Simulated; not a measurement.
A run. Input:

Input:
```yaml
crystal:
  lattice:
    - [3.9935810256, 0.0, 0.0]
    - [0.0, 3.9935810256, 0.0]
    - [0.0, 0.0, 9.3592973037]
  atoms:
    - { symbol: Bi, position: [0.0, 0.5, 0.8697459573] }
    - { symbol: Bi, position: [0.5, 0.0, 0.1302540427] }
    - { symbol: I, position: [0.5, 0.0, 0.6720956916] }
    - { symbol: I, position: [0.0, 0.5, 0.3279043084] }
    - { symbol: O, position: [0.0, 0.0, 0.0] }
    - { symbol: O, position: [0.5, 0.5, 0.0] }
kpoints:
  mp_grid: { grid: [6, 6, 3] }
  band_path:
    path:
      - [[0.0, 0.0, 0.0], [0.0, 0.5, 0.0], [0.5, 0.5, 0.0], [0.0, 0.0, 0.0], [0.0, 0.0, 0.5], [0.0, 0.5, 0.5], [0.5, 0.5, 0.5], [0.0, 0.0, 0.5]]  # Γ-X-M-Γ-Z-R-A-Z
      - [[0.0, 0.5, 0.0], [0.0, 0.5, 0.5]]  # X-R
      - [[0.5, 0.5, 0.0], [0.5, 0.5, 0.5]]  # M-A
      - [VBM, CBM]
    npoints: 8
hamiltonian:
  xc: r2scan
  dispersion: d4
  pseudopotentials: { kind: paw }
magnetization: { noncollinear: true, spin_orbit: true }
scf:
  n_extra_bands: 12
  convergence: { dr2_threshold: 0.0000000001 }
  occupations: { method: gaussian, width: 0.01 }
checkpoint: { write: soc.run }
output: { eigenvalues: true }
```

Output (shortened):

```
Pseudopotential: Bi, paw_fr, valence charge 15
Pseudopotential: I, paw_fr, valence charge 17
Pseudopotential: O, paw_fr, valence charge 6
Functional definition: r2SCAN
non-collinear run that drives no moment, with spin-orbit …
Crystal: 6 atoms, lattice volume = 149.269 Å³
Basis set: ecut = 500 eV, 3827 PW (Γ), exchange–correlation on 120×120×288 points (64 copies of the dense FFT grid, shifted against one another)
Bands: 88, of which v1, the nominal top of the filled ones, is band 76 counted from 1 (75 counted from 0)
Symmetry: 16 space group operations + 16 with time reversal
k-points: 20 of 108
Projection manifold: j_resolved (fully-relativistic pseudo-atomic orbitals)
iter 1 solved again at ethr=2.83e-3 eV; its pass at ethr=3.10e-3 eV (dr2=2.15e0 eV) is discarded
SCF iter   1: F=—  HF=-40924.822538 eV  |F-HF|=—  |Δ(HF+E_count)|=         —  Δρ=3.46e-2  dr2=2.14e0  dr2_τ=1.71e-2  dr2_m=0.00e0 (ungated)  ethr=2.83e-3  |M|=0.00e0 ∫|m|=0.00e0 μB  |m|>n=0.0e0 m-floor=0.0e0 τ_xc=0.0e0  β_m=0.30  ⟨swp⟩=1.2  Hψ=5414  notcnv=0
preconditioner: auto → Resta (q_TF=auto, 2.438 Å⁻¹)
spin=Noncollinear: Resta preconditioning applied to the charge; magnetization (m_x, m_y, m_z) channels mix plain (no charge-response kernel on spin).
SCF iter   2: F=—  HF=-40924.773804 eV  |F-HF|=—  |Δ(HF+E_count)|=   4.87e-2  Δρ=2.43e-2  dr2=9.22e-1  dr2_τ=5.68e-3  dr2_m=0.00e0 (ungated)  ethr=2.81e-3  |M|=0.00e0 ∫|m|=0.00e0 μB  |m|>n=0.0e0 m-floor=0.0e0 τ_xc=0.0e0  β_m=0.60  ⟨swp⟩=2.2  Hψ=1004  notcnv=0
SCF iter   3: F=—  HF=-40924.843801 eV  |F-HF|=—  |Δ(HF+E_count)|=   7.00e-2  Δρ=1.04e-2  dr2=1.41e-1  dr2_τ=6.15e-3  dr2_m=0.00e0 (ungated)  ethr=1.21e-3  |M|=0.00e0 ∫|m|=0.00e0 μB  |m|>n=0.0e0 m-floor=0.0e0 τ_xc=0.0e0  β_m=0.56  ⟨swp⟩=2.2  Hψ=1628  notcnv=0  defer=140
SCF iter   4: F=—  HF=-40924.845538 eV  |F-HF|=—  |Δ(HF+E_count)|=   1.74e-3  Δρ=3.20e-3  dr2=1.22e-2  dr2_τ=2.04e-4  dr2_m=0.00e0 (ungated)  ethr=1.85e-4  |M|=0.00e0 ∫|m|=0.00e0 μB  |m|>n=0.0e0 m-floor=0.0e0 τ_xc=0.0e0  β_m=0.71  ⟨swp⟩=2.4  Hψ=1119  notcnv=0  defer=140
SCF iter   5: F=—  HF=-40924.851257 eV  |F-HF|=—  |Δ(HF+E_count)|=   5.72e-3  Δρ=6.64e-4  dr2=4.81e-4  dr2_τ=6.40e-6  dr2_m=0.00e0 (ungated)  ethr=1.60e-5  |M|=0.00e0 ∫|m|=0.00e0 μB  |m|>n=0.0e0 m-floor=0.0e0 τ_xc=0.0e0  β_m=0.80  ⟨swp⟩=2.3  Hψ=1297  notcnv=0  defer=156
SCF iter   6: F=—  HF=-40924.851613 eV  |F-HF|=—  |Δ(HF+E_count)|=   3.55e-4  Δρ=1.62e-4  dr2=3.79e-5  dr2_τ=3.11e-7  dr2_m=0.00e0 (ungated)  ethr=6.32e-7  |M|=0.00e0 ∫|m|=0.00e0 μB  |m|>n=0.0e0 m-floor=0.0e0 τ_xc=0.0e0  β_m=0.86  ⟨swp⟩=2.0  Hψ=1524  notcnv=0  defer=156
SCF iter   7: F=—  HF=-40924.851654 eV  |F-HF|=—  |Δ(HF+E_count)|=   4.15e-5  Δρ=4.56e-5  dr2=3.07e-6  dr2_τ=4.63e-8  dr2_m=0.00e0 (ungated)  ethr=4.99e-8  |M|=0.00e0 ∫|m|=0.00e0 μB  |m|>n=0.0e0 m-floor=0.0e0 τ_xc=0.0e0  β_m=0.90  ⟨swp⟩=2.0  Hψ=1442  notcnv=0  defer=156
SCF iter   8: F=—  HF=-40924.851638 eV  |F-HF|=—  |Δ(HF+E_count)|=   1.64e-5  Δρ=1.50e-5  dr2=5.03e-7  dr2_τ=2.41e-9  dr2_m=0.00e0 (ungated)  ethr=4.04e-9  |M|=0.00e0 ∫|m|=0.00e0 μB  |m|>n=0.0e0 m-floor=0.0e0 τ_xc=0.0e0  β_m=0.95  ⟨swp⟩=2.0  Hψ=1490  notcnv=0  defer=156
SCF iter  12: F=-40924.851638 eV  HF=-40924.851638 eV  |F-HF|=3.64e-11  |Δ(HF+E_count)|=  1.09e-10  Δρ=1.25e-7  dr2=3.25e-11  dr2_τ=4.49e-13  dr2_m=0.00e0 (ungated)  ethr=1.00e-12  |M|=0.00e0 ∫|m|=0.00e0 μB  |m|>n=0.0e0 m-floor=0.0e0 τ_xc=0.0e0  ⟨swp⟩=10.1  Hψ=3249  notcnv=0
SCF 1 converged in 12 iterations: F = -40924.851638 eV  dr2 = 3.25e-11
NSCF: frozen V_eff on 40 k-points
NSCF: frozen V_eff on 40 k-points
NSCF: frozen V_eff on 40 k-points
NSCF: frozen V_eff on 40 k-points
NSCF: frozen V_eff on 7 k-points
NSCF: frozen V_eff on 14 k-points
NSCF: frozen V_eff on 13 k-points
NSCF: frozen V_eff on 19 k-points
NSCF: frozen V_eff on 13 k-points
NSCF: frozen V_eff on 19 k-points
NSCF: frozen V_eff on 23 k-points
NSCF: frozen V_eff on 2 k-points
NSCF: frozen V_eff on 8 k-points
NSCF: frozen V_eff on 3 k-points
NSCF: frozen V_eff on 84 k-points
SCF converged after 12 iterations
Magnetization: |M| = 0.0000 μB,  M = (+0.0000, +0.0000, +0.0000) μB
Absolute magnetization: 0.0000 μB (∫|m|)
  site 0: m = (+0.0000, +0.0000, +0.0000) μB, |m| = 0.0000 μB  (R = 0.97 Å)
  site 1: m = (+0.0000, +0.0000, +0.0000) μB, |m| = 0.0000 μB  (R = 0.97 Å)
  site 2: m = (+0.0000, +0.0000, +0.0000) μB, |m| = 0.0000 μB  (R = 1.39 Å)
  site 3: m = (+0.0000, +0.0000, +0.0000) μB, |m| = 0.0000 μB  (R = 1.39 Å)
  site 4: m = (+0.0000, +0.0000, +0.0000) μB, |m| = 0.0000 μB  (R = 0.97 Å)
  site 5: m = (+0.0000, +0.0000, +0.0000) μB, |m| = 0.0000 μB  (R = 0.97 Å)
Free energy (F): -40924.851638 eV
Harris-Foulkes:  -40924.851638 eV  (|F-HF|=3.64e-11)
Internal energy: -40924.851638 eV  (E = F + TS)
E sigma→0 (E₀):  -40924.851638 eV
Fermi energy:    8.742438 eV
--- Per-component energies (eV) ---
  E_band       = -971.538244
  E_kinetic    = 1332.201197
  E_local      = -8248.327122  (includes V_loc(G=0)·N_el)
  E_nonlocal   = 1046.872871
  E_hartree    = 3587.259750
  E_xc         = -674.035733
  E_vxc        = -806.782715  (∫ρ·V_xc dr)
  E_paw        = -31283.594581  (= ΣΔE_a)
  E_vpaw       = -1520.850442  (= ΣTr[D̂ρ^β])
  E_aug_tail   = 0.001234  (compensation charges beyond the density's cutoff)
  E_vtau       = 50.827475  (kinetic-family band-sum trace: ∫τ·v_τ [+ j·A + Jᵃ·Aᵃ] dr)
  E_ewald      = -6686.274014
  E_disp       = -0.762781  (pairwise vdW)
  E_core_change = 1.807541  (= ΣΔE_core)
  E_smearing   =  0.000000  (= −TS)
  E_closure    =  0.000000  (closes the sum)
  Σ components = -40924.851638   (vs F -40924.851638, Δ=0.00e0)
  [band-id]    e_kinetic+e_local+e_nonlocal+2·e_hartree+e_vxc+e_vpaw+e_augmentation_tail+e_vtau = -971.538002   (vs E_band -971.538244, Δ=2.42e-4)
--- Band table (eV; the first three rows and the last of 20) ---
  k-point 0: bands = ["-37.6095", "-37.6095", "-37.6094", "-37.6094", "-37.6040", "-37.6040", "-37.6038", "-37.6038", "-35.8990", "-35.8990", "-35.8990", "-35.8990", "-35.8945", "-35.8945", "-35.8942", "-35.8942", "-35.8917", "-35.8917", "-35.8916", …
  k-point 1: bands = ["-37.6095", "-37.6095", "-37.6094", "-37.6094", "-37.6040", "-37.6040", "-37.6038", "-37.6038", "-35.8990", "-35.8990", "-35.8990", "-35.8990", "-35.8945", "-35.8945", "-35.8942", "-35.8942", "-35.8917", "-35.8917", "-35.8915", …
  k-point 2: bands = ["-37.6094", "-37.6094", "-37.6093", "-37.6093", "-37.6040", "-37.6040", "-37.6038", "-37.6038", "-35.8989", "-35.8989", "-35.8988", "-35.8988", "-35.8945", "-35.8945", "-35.8943", "-35.8943", "-35.8916", "-35.8916", "-35.8915", …
  k-point 19: bands = ["-37.6088", "-37.6088", "-37.6088", "-37.6088", "-37.6038", "-37.6038", "-37.6038", "-37.6038", "-35.8982", "-35.8982", "-35.8982", "-35.8982", "-35.8943", "-35.8943", "-35.8943", "-35.8943", "-35.8912", "-35.8912", "-35.8912", …
```

Cost: roughly 28 core-minutes on shared cores.

Space group P4/nmm. The workflow started from a Materials Project entry (that database holds measured and hypothetical structures alike); the Crystallography Open Database files this formula in space group No. 129, but the cells were not matched. Whether it is the stable phase at ambient conditions was not checked. The cell was relaxed with r²SCAN+D4 under the symmetry of its start; its stability against distortions is not shown here.

Potentials: the later of the program's two PAW sets.

The program is a plane-wave DFT code.
